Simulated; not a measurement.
AlV$_{2}$B$_{2}$ in space group P-6m2 (No. 187; V on 2h, Al on 1a, B on 1b, B on 1f) at seven volumes, DFT-PBEsol with PAW potentials, shape and atoms relaxed at each. One row is withheld.

```json
[
 {"V (Å³/atom)": "9.633", "P (GPa)": "21.60"},
 {"V (Å³/atom)": "9.951", "P (GPa)": "13.26"},
 {"V (Å³/atom)": "10.268", "P (GPa)": "6.14"},
 {"V (Å³/atom)": "10.586", "P (GPa)": "0.00"},
 {"V (Å³/atom)": "10.903", "P (GPa)": "-5.22"},
 {"V (Å³/atom)": "11.221", "P (GPa)": "?"},
 {"V (Å³/atom)": "11.538", "P (GPa)": "-13.49"}
]
```

**Question.** Fit the shown pressures and predict the withheld one.

**Answer.** Third-order Birch–Murnaghan: P = (3/2)B₀(x^(7/2) − x^(5/2))[1 + (3/4)(B′ − 4)(x − 1)] with x = (V₀/V)^(2/3). Least squares on the six rows gives V₀ = 10.587 Å³/atom, B₀ = 187.8 GPa, B′ = 4.19. At V = 11.221, x = 0.9620 and P = -9.67 GPa. The run itself gave -9.67 GPa.

The start of the workflow was typed in or built on a structure type; neither database checked (COD, Materials Project) lists it. Whether it is the stable phase at ambient conditions was not checked. Symmetry was held in the PBEsol relaxation; whether a distortion lowers the energy is not shown. The workflow began spin-polarised and lost its moments.

Potentials: the earlier of the program's two PAW sets. The files were generated under PBE; for other functionals the program regenerates the frozen cores, and for LDA and PBEsol the local potential too.
